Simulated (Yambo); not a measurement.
Na$_{2}$Se (anti-fluorite, space group Fm-3m, No. 225); a = b = c = 4.7893 Å, α = β = γ = 60.00°. With the G0W0 scissor the direct gap on the mesh is 3.60 eV.

### Question
Can the lowest exciton of this BSE run be trusted, and with what binding energy? (Yambo, PBE bands; 8×8×8 mesh, 3 valence and 4 conduction bands, static screening with 45 bands and a 4 Ry block, scissor 1.49 eV, Tamm-Dancoff.)

### Answer
No. The lowest state covers only about 1 of the 512 k points, so the mesh doesn't resolve it: its energy and its distance from the direct gap are mesh artefacts. An extended exciton needs a far denser mesh. The scissor comes from a G0W0 run whose convergence isn't established. Spin-orbit splittings are left out.

Bands and orbitals come from the standard potentials; the scissor and the G0W0 gaps come from a run at the same geometry on the stringent ones, which hold whole semicore shells in the valence.

Geometry relaxed with PBEsol.
